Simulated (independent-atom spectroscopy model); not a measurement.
# Ba₂MgH₆: microprobe k-ratios

Material: Ba₂MgH₆, density 3.943 g/cm³ (from a DFT-relaxed cell). Simulated microprobe data: single-scattering Monte Carlo (8000 tracks, Dirac elastic cross sections, Joy-Luo stopping), k-ratios against notional pure-element standards, absorption on the way out, no fluorescence or Coster-Kronig feeding. H to Be give no line.

Beam 25 keV at normal incidence, take-off angle 40°.

| line | mass share (%) | k-ratio | k / mass fraction | escaping fraction | mean depth (nm) |
| --- | --- | --- | --- | --- | --- |
| Ba Lα | 90.0 | 0.849 | 0.94 | 0.85 | 920 |
| Mg Kα | 8.0 | 0.0181 | 0.23 | 0.13 | 1000 |

Run: 1.4 s of CPU time on 1 thread of Intel(R) Xeon(R) Processor @ 2.60GHz (shared host), peak memory 0.87 GiB. The time includes the standards where they had not yet been cached.
